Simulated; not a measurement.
TiPbO₃ (cubic perovskite)

```
TiPbO3
1.0
    3.96654     0.00000     0.00000
    0.00000     3.96654     0.00000
    0.00000     0.00000     3.96654
Pb Ti O
1 1 3
Direct
  0.00000   0.00000   0.00000
  0.50000   0.50000   0.50000
  0.00000   0.50000   0.50000
  0.50000   0.50000   0.00000
  0.50000   0.00000   0.50000
```

The slice is a {100} plane (indices of the conventional cell) through the point (0.500, 0.500, 0.500) (fractional), spanned by u = [100] and v = [010] in vectors of this cell: u (3.97 Å) and v (3.97 Å, at 90° to u). It covers one period; positions are fractions (u, v).

All values below come from PBE (plane waves to 420 eV, PAW, scalar-relativistic). k mesh 8×8×8. Inside the PAW spheres the values are not all-electron values, and peaks at nuclei hang on which shells count as valence. Spin-orbit coupling is left out, though Pb is heavy. The PAW data are the program's earlier set. This is a high-temperature form of TiPbO3. TiPbO3 is run without spin polarisation. TiPbO3 was relaxed with its symmetry unable to fall.

Three fields on this plane, each scaled to ten steps between its own extremes (0 low, 9 high; the total valence density on a logarithmic scale, the potential cut 8 eV below its top; x marks points blanked near nuclei; v = 0 in the bottom row):

Map A
```
|xxxxx001xxxxxxxxx100xxxx|
|xxxxx002xxxxxxxxx200xxxx|
|xxxx00034xxxxxxx43000xxx|
|xxx0002566xxxxx6652000xx|
|000002578888788887520000|
|000025688998889988652000|
|012357889999999998875321|
|xxx4688999999999998864xx|
|xxxx68999999999999986xxx|
|xxxxx899999999999998xxxx|
|xxxxx889999888999988xxxx|
|xxxxx789999888999987xxxx|
|xxxxx889999888999988xxxx|
|xxxxx899999999999998xxxx|
|xxxx68999999999999986xxx|
|xxx4688999999999998864xx|
|012357889999999998875321|
|000025688998889988652000|
|000002578888788887520000|
|xxx0002566xxxxx6652000xx|
|xxxx00034xxxxxxx43000xxx|
|xxxxx002xxxxxxxxx200xxxx|
|xxxxx001xxxxxxxxx100xxxx|
|xxxxx000xxxxxxxxx000xxxx|
```

Map B
```
|xxxxx989xxxxxxxxx989xxxx|
|xxxxx878xxxxxxxxx878xxxx|
|xxxx97679xxxxxxx97679xxx|
|xxx9755678xxxxx8765579xx|
|998754455678887655445789|
|887654334556665543345678|
|998765333334443333356789|
|xxx9754322222222234579xx|
|xxxx86532111111123568xxx|
|xxxxx753210000012357xxxx|
|xxxxx864210000012468xxxx|
|xxxxx864210000012468xxxx|
|xxxxx864210000012468xxxx|
|xxxxx753210000012357xxxx|
|xxxx86532111111123568xxx|
|xxx9754322222222234579xx|
|998765333334443333356789|
|887654334556665543345678|
|998754455678887655445789|
|xxx9755678xxxxx8765579xx|
|xxxx97679xxxxxxx97679xxx|
|xxxxx878xxxxxxxxx878xxxx|
|xxxxx989xxxxxxxxx989xxxx|
|xxxxx989xxxxxxxxx989xxxx|
```

Map C
```
|xxxxx326xxxxxxxxx623xxxx|
|xxxxx226xxxxxxxxx622xxxx|
|xxxx31159xxxxxxx95113xxx|
|xxx3101489xxxxx9841013xx|
|332100025799999752000123|
|222110012467776421001122|
|766542100123332100124566|
|xxx9852000011100002589xx|
|xxxx97410000000001479xxx|
|xxxxx962000000000269xxxx|
|xxxxx973100000001379xxxx|
|xxxxx973100000001379xxxx|
|xxxxx973100000001379xxxx|
|xxxxx962000000000269xxxx|
|xxxx97410000000001479xxx|
|xxx9852000011100002589xx|
|766542100123332100124566|
|222110012467776421001122|
|332100025799999752000123|
|xxx3101489xxxxx9841013xx|
|xxxx31159xxxxxxx95113xxx|
|xxxxx226xxxxxxxxx622xxxx|
|xxxxx326xxxxxxxxx623xxxx|
|xxxxx327xxxxxxxxx723xxxx|
```

Question: Assign the maps to these fields: electron localisation function (ELF); valence electron density; electrostatic potential energy of an electron, from the cell's mean.

Answer: A is the electrostatic potential energy of an electron, from the cell's mean; B is the valence electron density; C is the electron localisation function (ELF).
